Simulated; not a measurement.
NbP in space group I4_1md (No. 109; Nb on 4a, P on 4a) at seven volumes, plane-wave PAW r²SCAN, shape and atoms relaxed at each. One row is withheld.

```json
[
 {"V (Å³/atom)": "14.530", "P (GPa)": "22.10"},
 {"V (Å³/atom)": "15.010", "P (GPa)": "13.58"},
 {"V (Å³/atom)": "15.489", "P (GPa)": "6.27"},
 {"V (Å³/atom)": "15.968", "P (GPa)": "0.00"},
 {"V (Å³/atom)": "16.447", "P (GPa)": "?"},
 {"V (Å³/atom)": "16.926", "P (GPa)": "-9.97"},
 {"V (Å³/atom)": "17.405", "P (GPa)": "-13.90"}
]
```

Fit the shown pressures and predict the withheld one.

Third-order Birch–Murnaghan: P = (3/2)B₀(x^(7/2) − x^(5/2))[1 + (3/4)(B′ − 4)(x − 1)] with x = (V₀/V)^(2/3). Least squares on the six rows gives V₀ = 15.969 Å³/atom, B₀ = 192.8 GPa, B′ = 4.11. At V = 16.447, x = 0.9805 and P = -5.35 GPa. The run itself gave -5.37 GPa.

The cell was relaxed with r²SCAN under the symmetry of its start. No spin polarisation was allowed.

Potentials: the earlier of the program's two PAW sets. The files were generated under PBE; for other functionals the program regenerates the frozen cores, and for LDA and PBEsol the local potential too.
